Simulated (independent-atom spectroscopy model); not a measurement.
# X-ray fluorescence of NaFeH₈N₂F₆

Material: NaFeH₈N₂F₆, density 2.389 g/cm³ (from a DFT-relaxed cell). Simulated primary fluorescence of a thick homogeneous sample (Sherman equation, xraylib cascade cross sections); no secondary enhancement or detector response. Only a fixed set of main lines is modelled (Kα, Kβ; from Sc Lℓ, Lη, Lα, Lβ1-4,6,15, Lγ1-3; from Gd Mα and Mβ, which are rough), and Siegbahn partners within 80 eV are merged at their weighted mean. Lines under 1 keV or 0.3 % are left out.

Input settings:

```yaml
task: "xrf"
elements: ["Na", "Fe", "H", "N", "F"]
counts: [1, 1, 8, 2, 6]
density: 2.389   # g/cm^3
photon_energy: 12.0   # keV
incidence_angle: 45   # deg
take_off_angle: 45   # deg
```

Conditions: 12 keV photons, incidence 45°, take-off 45° from the surface.

```tsv
energy (keV)	assignment	relative intensity	depth (μm)
6.400	Fe Kα1,2	100.0	42
7.058	Fe Kβ1,3	15.7	50
```

The depth is the 1/e sampling depth of each line in this geometry.

No peak is listed for Na, H, N, F: its lines are not excited, lie outside the range or fall under the cut.
